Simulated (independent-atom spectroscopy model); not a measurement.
**Angle-resolved photoemission from 0.54 nm Ni on Si**

Model calculation of the angle-resolved photoelectron peak ratio of a uniform film on a substrate, with effective attenuation lengths from TPP-2M inelastic mean free paths (nominal band gaps) corrected for elastic scattering by the single-scattering albedo, Dirac-Hartree-Slater cross sections, magic-angle geometry in the dipole approximation. Angles are from the surface normal. Film Ni (8.28 g/cm³) on Si (2.33 g/cm³), photon energy 1253.6 eV, peaks Ni 2p3/2 (film) and Si 2s (substrate).

Attenuation lengths: 0.597 nm for the film peak in the film, 1.36 nm for the substrate peak in the film and 2.33 nm in the substrate.

The ratio is R = R∞·[1 − exp(−d/(L_f cos θ))]/exp(−d/(L_s cos θ)), with L_f and L_s the first two lengths and R∞ = 6.874 the ratio of the bulk signals, which holds the third.

```csv
emission angle (°),film/substrate ratio
0,6.09
10,6.18
20,6.48
30,7.05
40,8.00
45,8.70
50,9.63
55,10.9
```
